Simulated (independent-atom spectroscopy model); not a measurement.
**X-ray reflectivity of NiO / TiN / Si₃N₄ / SrTiO₃**

Model calculation of the specular X-ray reflectivity by Parratt recursion with Névot-Croce roughness and Henke factors; no beam divergence or background; θ is the grazing angle of incidence, not 2θ. Photon energy 8047.8 eV; layers from the top.

```
 layer  density (g/cm³)  thickness (nm)  roughness of its top (nm)
   NiO              5.9            18.7                       0.47
   TiN             5.02            2.53                       0.84
 Si₃N₄             2.71              16                       0.31
SrTiO₃             5.12       substrate                       0.51
```

(θ (°), log₁₀ R): (0.080, 0.00), (0.110, -0.01), (0.140, -0.01), (0.170, -0.01), (0.200, -0.01), (0.230, -0.01), (0.260, -0.02), (0.290, -0.03), (0.320, -0.06), (0.350, -0.43), (0.380, -0.93), (0.410, -1.94), (0.440, -1.06), (0.470, -1.06), (0.500, -1.71), (0.530, -2.51), (0.560, -1.91), (0.590, -2.07), (0.620, -2.10), (0.650, -1.95), (0.680, -2.21), (0.710, -3.42), (0.740, -2.67), (0.770, -2.32), (0.800, -2.50), (0.830, -2.90), (0.860, -2.88), (0.890, -2.97), (0.920, -3.64), (0.950, -3.20), (0.980, -2.79), (1.010, -2.86), (1.040, -3.37), (1.070, -3.93), (1.100, -3.50), (1.130, -3.55), (1.160, -3.68), (1.190, -3.38), (1.220, -3.29), (1.250, -3.62), (1.280, -4.88), (1.310, -4.01), (1.340, -3.66), (1.370, -3.76), (1.400, -3.95), (1.430, -3.89), (1.460, -4.00), (1.490, -4.76), (1.520, -4.70), (1.550, -3.98), (1.580, -3.88), (1.610, -4.12), (1.640, -4.55), (1.670, -4.66), (1.700, -4.87), (1.730, -5.22), (1.760, -4.50), (1.790, -4.20), (1.820, -4.27), (1.850, -4.72)

The reflectivity stays below one half from 0.35° on. Away from its ends the grid shows 11 minima deeper than 0.02 in log₁₀ R, and log₁₀ R is -4.7 at 1.85°. Above the critical angle this step would barely resolve the fastest fringes.
